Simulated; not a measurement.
## TlAs (F-43m), clamped-ion strain scan

Method: DFT PBEsol, scalar-relativistic, plane waves, PAW. Cutoff 420 eV, Γ-centred 14×14×14 k-points, Gaussian smearing of 0.15 eV. Spin–orbit coupling is left out, which can shift energies with elements as heavy as these. No spin polarisation. Energies are free energies at this smearing, counted from the undisturbed cell; pressure is positive in compression.

Reference structure (as given, not relaxed at this level; it stands at -2.3 GPa, and it needn't be the usual structure):

```
Tl As
1.0
     0.00000    3.18000    3.18000
     3.18000    0.00000    3.18000
     3.18000    3.18000    0.00000
Tl As
1 1
Direct
  0.00000 0.00000 0.00000
  0.75000 0.75000 0.75000
```

The cell is strained by ε times the Voigt pattern (1, 0, 0, 0, 0, 0) (xx, yy, zz, yz, xz, xy; engineering shear) with fractional coordinates fixed. The cell is metallic on the mesh throughout.

| ε | ΔE (meV/atom) |
| --- | --- |
| -0.1000 | 8.5 |
| -0.0750 | -4.8 |
| -0.0500 | -10.3 |
| 0.0000 | 0.0 |
| 0.0250 | 14.8 |
| 0.0750 | 60.9 |
| 0.1000 | 91.3 |

Task: Predict the pressure (GPa) at each point.

Result:
```
      ε  pressure (GPa)
-0.1000             2.2
-0.0750             0.8
-0.0500            -0.4
 0.0000            -2.3
 0.0250            -3.1
 0.0750            -4.3
 0.1000            -4.8
```

Cost: 7 of the runs behind this (PBEsol single point; inputs of 2 atoms) needed 5.9 to 14 s of wall time each (median 12 s), on one thread (processor not recorded). The program was a development build.
